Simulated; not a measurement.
Input file for the program:

Input:
```yaml
crystal:
  lattice:
    - [6.8713344438, 0.0, 0.0]
    - [0.0, 4.1427042227, 0.0]
    - [0.0, 0.0, 7.1531714694]
  atoms:
    - { symbol: Y, position: [0.4911913755, 0.25, 0.2025578321] }
    - { symbol: Y, position: [0.5088086245, 0.75, 0.7974421679] }
    - { symbol: Y, position: [0.0088086245, 0.75, 0.7025578321] }
    - { symbol: Y, position: [0.9911913755, 0.25, 0.2974421679] }
    - { symbol: Si, position: [0.8080375236, 0.25, 0.911997949] }
    - { symbol: Si, position: [0.1919624764, 0.75, 0.088002051] }
    - { symbol: Si, position: [0.6919624764, 0.75, 0.411997949] }
    - { symbol: Si, position: [0.3080375236, 0.25, 0.588002051] }
    - { symbol: Ni, position: [0.8144264097, 0.75, 0.0809130045] }
    - { symbol: Ni, position: [0.1855735903, 0.25, 0.9190869955] }
    - { symbol: Ni, position: [0.6855735903, 0.25, 0.5809130045] }
    - { symbol: Ni, position: [0.3144264097, 0.75, 0.4190869955] }
kpoints:
  mp_grid: { grid: [6, 10, 6] }
  band_path:
    path:
      - [[0.0, 0.0, 0.0], [0.5, 0.0, 0.0], [0.5, 0.5, 0.0], [0.0, 0.5, 0.0], [0.0, 0.0, 0.0], [0.0, 0.0, 0.5], [0.5, 0.0, 0.5], [0.5, 0.5, 0.5], [0.0, 0.5, 0.5], [0.0, 0.0, 0.5]]  # Γ-X-S-Y-Γ-Z-U-R-T-Z
      - [[0.5, 0.0, 0.0], [0.5, 0.0, 0.5]]  # X-U
      - [[0.0, 0.5, 0.0], [0.0, 0.5, 0.5]]  # Y-T
      - [[0.5, 0.5, 0.0], [0.5, 0.5, 0.5]]  # S-R
    npoints: 9
hamiltonian:
  xc: r2scan
  pseudopotentials: { paw: { folder: ./paw }, kind: paw }
scf:
  n_extra_bands: 24
  convergence: { dr2_threshold: 0.0000000001 }
  occupations: { method: gaussian, width: 0.05 }
checkpoint: { write: metal.run }
output:
  forces: true
  stress: true
  eigenvalues: true
  cutoff_correction: 700 eV
  dos:
    e_range: [-15.0, 12.0]
    de: 0.05
    nscf_kmesh: { grid: [9, 15, 9] }
    projected: { site_lists: { cell: [Ni, Si, Y] } }
```

Output (shortened):

```
Pseudopotential: Y, paw, valence charge 11
Pseudopotential: Si, paw, valence charge 4
Pseudopotential: Ni, paw, valence charge 18
Functional definition: r2SCAN
Crystal: 12 atoms, lattice volume = 203.622 Å³
Basis set: ecut = 500 eV, 5157 PW (Γ), exchange–correlation on 216×128×216 points (64 copies of the dense FFT grid, shifted against one another)
Bands: 90, of which v1, the nominal top of the filled ones, is band 66 counted from 1 (65 counted from 0)
Symmetry: 8 space group operations
Space group: Pnma (ITA 62), of the structure as read, at distance tolerance 5.9e-5 Å
k-points: 96 of 360
iter 1 solved again at ethr=1.94e-3 eV; its pass at ethr=3.10e-3 eV (dr2=2.57e0 eV) is discarded
SCF iter   1: F=—  HF=-41385.902966 eV  |F-HF|=—  |Δ(HF+E_count)|=         —  Δρ=4.52e-2  dr2=2.63e0  dr2_τ=2.33e-1  ethr=1.94e-3  ⟨swp⟩=2.0  Hψ=43303  notcnv=0
preconditioner: auto → Kerker (q_TF=auto, 2.538 Å⁻¹)
SCF iter   2: F=—  HF=-41386.992968 eV  |F-HF|=—  |Δ(HF+E_count)|=    1.09e0  Δρ=6.85e-2  dr2=7.85e0  dr2_τ=2.22e-2  ethr=1.94e-3  ⟨swp⟩=2.2  Hψ=15010  notcnv=0  recentre
SCF iter   3: F=—  HF=-41386.352973 eV  |F-HF|=—  |Δ(HF+E_count)|=   6.40e-1  Δρ=2.34e-2  dr2=8.78e-1  dr2_τ=1.97e-2  ethr=1.94e-3  ⟨swp⟩=2.0  Hψ=12783  notcnv=0  defer=1717
SCF iter   4: F=—  HF=-41386.421920 eV  |F-HF|=—  |Δ(HF+E_count)|=   6.89e-2  Δρ=9.37e-3  dr2=2.45e-1  dr2_τ=6.31e-3  ethr=6.65e-4  ⟨swp⟩=2.0  Hψ=9356  notcnv=0  defer=1717
SCF iter   5: F=—  HF=-41386.432457 eV  |F-HF|=—  |Δ(HF+E_count)|=   1.05e-2  Δρ=4.34e-3  dr2=2.29e-2  dr2_τ=3.57e-4  ethr=1.86e-4  ⟨swp⟩=2.0  Hψ=10774  notcnv=0  defer=1717
SCF iter   6: F=—  HF=-41386.446621 eV  |F-HF|=—  |Δ(HF+E_count)|=   1.42e-2  Δρ=5.78e-3  dr2=4.43e-2  dr2_τ=2.40e-4  ethr=1.73e-5  ⟨swp⟩=2.0  Hψ=11390  notcnv=0  defer=1717
SCF iter   7: F=—  HF=-41386.445340 eV  |F-HF|=—  |Δ(HF+E_count)|=   1.28e-3  Δρ=1.34e-3  dr2=3.26e-3  dr2_τ=1.27e-5  ethr=1.73e-5  ⟨swp⟩=2.0  Hψ=10219  notcnv=0  defer=1717
SCF iter   8: F=—  HF=-41386.445438 eV  |F-HF|=—  |Δ(HF+E_count)|=   9.83e-5  Δρ=4.85e-4  dr2=3.93e-4  dr2_τ=6.75e-6  ethr=2.47e-6  ⟨swp⟩=1.1  Hψ=7200  notcnv=0  defer=1717
SCF iter  15: F=-41386.445711 eV  HF=-41386.445711 eV  |F-HF|=7.28e-12  |Δ(HF+E_count)|=  7.28e-12  Δρ=4.89e-8  dr2=6.41e-12  dr2_τ=1.04e-13  ethr=1.00e-12  ⟨swp⟩=4.0  Hψ=23116  notcnv=0
SCF 1 converged in 15 iterations: F = -41386.445711 eV  dr2 = 6.41e-12
NSCF: frozen V_eff on 112 k-points
NSCF: frozen V_eff on 200 k-points
SCF converged after 15 iterations
Free energy (F): -41386.445711 eV
Harris-Foulkes:  -41386.445711 eV  (|F-HF|=7.28e-12)
Internal energy: -41386.436557 eV  (E = F + TS)
E sigma→0 (E₀):  -41386.441134 eV
Entropy (-TS):   -0.009153 eV (-0.763 meV/atom)
Estimated correction to a cutoff of 700 eV: -0.017279 eV
Fermi energy:    12.730840 eV
--- Per-component energies (eV) ---
  E_band       = -1846.855209
  E_kinetic    = 2804.963709
  E_local      = -18214.055455  (includes V_loc(G=0)·N_el)
  E_nonlocal   = -268.716571
  E_hartree    = 9086.738252
  E_xc         = -1351.546693
  E_vxc        = -1781.176678  (∫ρ·V_xc dr)
  E_paw        = -20079.476103  (= ΣΔE_a)
  E_vpaw       = -2664.053800  (= ΣTr[D̂ρ^β])
  E_aug_tail   = 0.002001  (compensation charges beyond the density's cutoff)
  E_vtau       = 102.704839  (kinetic-family band-sum trace: ∫τ·v_τ [+ j·A + Jᵃ·Aᵃ] dr)
  E_ewald      = -13362.223886
  E_core_change = -2.121812  (= ΣΔE_core)
  E_smearing   = -0.009153  (= −TS)
  E_closure    = 0.000000  (closes the sum)
  Σ components = -41386.445711   (vs F -41386.445711, Δ=0.00e0)
  [band-id]    e_kinetic+e_local+e_nonlocal+2·e_hartree+e_vxc+e_vpaw+e_augmentation_tail+e_vtau = -1846.855451   (vs E_band -1846.855209, Δ=-2.42e-4)
--- Forces (eV/Å), atoms counted from 1 ---
  atom   1  Y      0.00069835     0.00000000     0.00162779
  atom   2  Y     -0.00069835     0.00000000    -0.00162779
  atom   3  Y     -0.00069835     0.00000000     0.00162779
  atom   4  Y      0.00069835     0.00000000    -0.00162779
  atom   5  Si    -0.00133684     0.00000000     0.00014893
  atom   6  Si     0.00133684     0.00000000    -0.00014893
  atom   7  Si     0.00133684     0.00000000     0.00014893
  atom   8  Si    -0.00133684     0.00000000    -0.00014893
  atom   9  Ni    -0.00090765     0.00000000    -0.00012795
  atom  10  Ni     0.00090765     0.00000000     0.00012795
  atom  11  Ni     0.00090765     0.00000000    -0.00012795
  atom  12  Ni    -0.00090765     0.00000000     0.00012795
  max |Σ_I F_I| component: 1.60e-17 eV/Å
--- Stress (GPa, compression-positive) ---
        0.010684       0.000000       0.000000
        0.000000       0.002148       0.000000
        0.000000       0.000000      -0.005659
  P = ⅓ Tr σ = 0.0024 GPa (0.024 kbar)
--- Band table (eV; the first three rows and the last of 96) ---
  k-point 0: bands = ["-93.9875", "-93.9875", "-93.9874", "-93.9874", "-52.9375", "-52.9373", "-52.9373", "-52.9372", "-52.8723", "-52.8722", "-52.8716", "-52.8716", "-52.8411", "-52.8410", "-52.8399", "-52.8398", "-30.7857", "-30.7587", "-30.7526", …
  k-point 1: bands = ["-93.9875", "-93.9875", "-93.9874", "-93.9874", "-52.9375", "-52.9373", "-52.9373", "-52.9372", "-52.8723", "-52.8722", "-52.8716", "-52.8716", "-52.8411", "-52.8411", "-52.8398", "-52.8398", "-30.7846", "-30.7635", "-30.7479", …
  k-point 2: bands = ["-93.9875", "-93.9875", "-93.9874", "-93.9874", "-52.9375", "-52.9374", "-52.9373", "-52.9372", "-52.8723", "-52.8722", "-52.8716", "-52.8716", "-52.8411", "-52.8411", "-52.8398", "-52.8398", "-30.7813", "-30.7702", "-30.7415", …
  k-point 95: bands = ["-93.9874", "-93.9874", "-93.9874", "-93.9874", "-52.9373", "-52.9373", "-52.9373", "-52.9373", "-52.8721", "-52.8721", "-52.8721", "-52.8721", "-52.8404", "-52.8404", "-52.8404", "-52.8404", "-30.7519", "-30.7519", "-30.7519", …
```

Cost: about 9 core-minutes (a rough figure) on shared cores.

The first step of the workflow began from a Materials Project structure, measured or hypothetical; the Crystallography Open Database copy checked does not list it. With Si and Ni taken as one species the cell has the higher symmetry Imma, so it may be an ordered model of a mixed-site phase. Its standing as an ambient phase is unchecked. The cell was relaxed with r²SCAN under the symmetry of its start; its stability against distortions is not shown here. No spin polarisation was allowed. Scalar-relativistic: spin–orbit coupling is off unless named, which matters more the heavier the elements.

Potentials: the earlier of the program's two PAW sets. The files were generated under PBE; for other functionals the program regenerates the frozen cores, and for LDA and PBEsol the local potential too.

The program is a plane-wave DFT code.
